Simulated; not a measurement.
Mg₂NF:
```xyz
8
Lattice="-2.0935 2.0935 5.0136 2.0935 -2.0935 5.0136 2.0935 2.0935 -5.0136" Properties=species:S:1:pos:R:3 pbc="T T T"
Mg     0.0000     0.0000     2.1384
Mg     0.0000     2.0935     4.6452
Mg     0.0000     2.0935     0.3684
Mg     0.0000     0.0000     7.8888
N      0.0000     0.0000     0.0000
N      0.0000     2.0935     2.5068
F      0.0000     0.0000     5.0136
F      2.0935     0.0000     2.5068
```

Cartesian axes are those of the cell as given.

Problem. Give the high-frequency dielectric tensor and the Born effective charge tensors of the independent atoms from DFPT, PBEsol in a plane-wave PAW code.

Solution. 
ε∞:
```
3.71  0.00  0.00
0.00  3.71  0.00
0.00  0.00  3.96
```
Z* of atom 1 (Mg), rows: field, columns: displacement, in e:
```
1.64  0.00  0.00
0.00  2.11  0.00
0.00  0.00  1.80
```
Z* of atom 5 (N), rows: field, columns: displacement, in e:
```
-2.07   0.00   0.00
 0.00  -2.07   0.00
 0.00   0.00  -2.44
```
Z* of atom 7 (F), rows: field, columns: displacement, in e:
```
-1.68   0.00   0.00
 0.00  -1.68   0.00
 0.00   0.00  -1.16
```

Space group I4_1/amd. The first step of the workflow began from a Materials Project structure, measured or hypothetical; the Crystallography Open Database files this formula in space group No. 141, but the cells were not matched. Its standing as an ambient phase is unchecked. Symmetry was held in the PBEsol relaxation; its stability against distortions is not shown here.

Potentials: the later of the program's two PAW sets.
